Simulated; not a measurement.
## Kick test of a cell of Sn₂GeTe₃

The cell was found from a proposed guess, not taken from experiment.

These are results of DFT PBE, scalar-relativistic, plane waves, PAW, not measurements. Plane waves to 420 eV, a k mesh through Γ of 8×8×8 on the computed 6-atom cell and Gaussian smearing (0.02 eV); no spin polarisation.

The cell below (6 atoms, space group Cm (No. 8)) is relaxed within its symmetry.

```xyz
6
Lattice="9.6901 -2.2090 0.0382 9.6901 2.2090 0.0382 -0.9744 0.0000 4.4652" Properties=species:S:1:pos:R:3 pbc="T T T"
Sn   12.3692    0.0000    3.2673
Sn    6.2354    0.0000    1.7144
Ge    0.0856    0.0000    0.3963
Te    9.2594    0.0000    2.2217
Te   15.4351    0.0000    3.8209
Te    2.9659    0.0000    0.7927
```

For the test a repeat of it with 12 atoms (edges 4.57, 8.84, 9.94 Å) was strained at random (σ = 1.5 % a component), the atoms were moved at random (σ = 0.05 Å), and all was relaxed again on a coarse 4×2×2 mesh (in the run’s order of axes) with 0.10 eV smearing, with no symmetry imposed.

Spin–orbit coupling, which can matter for Te, is left out.

Problem. What happens?

Solution. It returns, within 2 meV/atom of the unmoved cell on that mesh and with the same symmetry when read at 0.1 Å (P1 at 0.01 Å, so small strains and shifts remain). So it is stable against the distortions that fit this cell and that this random move excites. Modes that don't fit the cell aren't tested.

Wall time of the runs, where recorded: PBE single point (12 atoms), 18 s; PBE cell relaxation (2 runs, 6 to 12 atoms), 2.1 to 8.3 min each. They ran on one thread of Intel Xeon 6975P-C (Granite Rapids). Launch command: `dft run input.yaml --threads 1 --pin off --max-ram 2560MiB --backend cpu --events-out ev --progress --plain --runs-dir out`. This isn't a like-for-like benchmark. The hosts were shared, and the program was a development build.
